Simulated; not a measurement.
Theory: DFT PBE, scalar-relativistic, plane waves, PAW, and for the lanthanide a 4f-in-core norm-conserving potential. All cells share a 690 eV cutoff and Γ-centred k meshes spaced about 0.3 Å⁻¹ or finer (0.25 for metals, 2π included). No spin polarisation in the final relaxations.

These are static total energies at zero pressure. All come from trial cells, and lower structures may exist.

Question: Order these relaxed structures of SmIn₃ by energy, lowest first, with the energy over the lowest of them.
A.

```
CELL_PARAMETERS angstrom
6.75201 0.00000 0.00000
-3.37601 5.84741 0.00000
0.00000 0.00000 5.22828
ATOMIC_POSITIONS crystal
Sm 0.66667 0.33333 0.25000
Sm 0.33333 0.66667 0.75000
In 0.15906 0.31812 0.25000
In 0.68188 0.84094 0.25000
In 0.15906 0.84094 0.25000
In 0.84094 0.15906 0.75000
In 0.31812 0.15906 0.75000
In 0.84094 0.68188 0.75000
```

B.

```
CELL_PARAMETERS angstrom
6.02786 0.00000 0.00000
0.00000 6.02786 0.00000
0.00000 0.00000 6.02786
ATOMIC_POSITIONS crystal
Sm 0.00000 0.00000 0.00000
Sm 0.50000 0.50000 0.50000
In 0.25000 0.00000 0.50000
In 0.50000 0.75000 0.00000
In 0.75000 0.00000 0.50000
In 0.50000 0.25000 0.00000
In 0.00000 0.50000 0.75000
In 0.00000 0.50000 0.25000
```

C.

```
CELL_PARAMETERS angstrom
4.68676 0.00000 0.00000
0.00000 4.68676 0.00000
0.00000 0.00000 4.68676
ATOMIC_POSITIONS crystal
Sm 0.00000 0.00000 0.00000
In 0.00000 0.50000 0.50000
In 0.50000 0.00000 0.50000
In 0.50000 0.50000 0.00000
```

Answer: C (0 meV/atom), A (51 meV/atom), B (263 meV/atom). Forms: C Cu3Au (L1_2) type, Pm-3m; A Ni3Sn (D0_19) type, P6_3/mmc; B A15 type, Pm-3n. Counting all near atoms (those within 1.25 times the shortest distance at each site; a plus sign parts nearer from farther groups): C has Sm 12, In 12; A has Sm 12, In 12; B has Sm 12, In 2+12.

Cells relaxed within their symmetry can be saddle points. The Pm-3m cell has the structure into which a cell as deposited in COD relaxes. Some structure types and database cells were kept out of the candidates from the start, so a known form may be missing.

The lanthanide is trivalent by construction, without f bands, f moments or other valences.

Timing: 8 of the runs behind this (PBE cell relaxation; inputs of 4 to 8 atoms) needed 30 s to 5 min of wall time each (median 71 s), on one thread of Arm Neoverse V1. Launch command: `dft run input.yaml --threads 1 --pin off --max-ram 2816MiB --backend cpu --events-out ev --progress --plain --runs-dir out`. The hosts were shared with other jobs. The program was a development build.
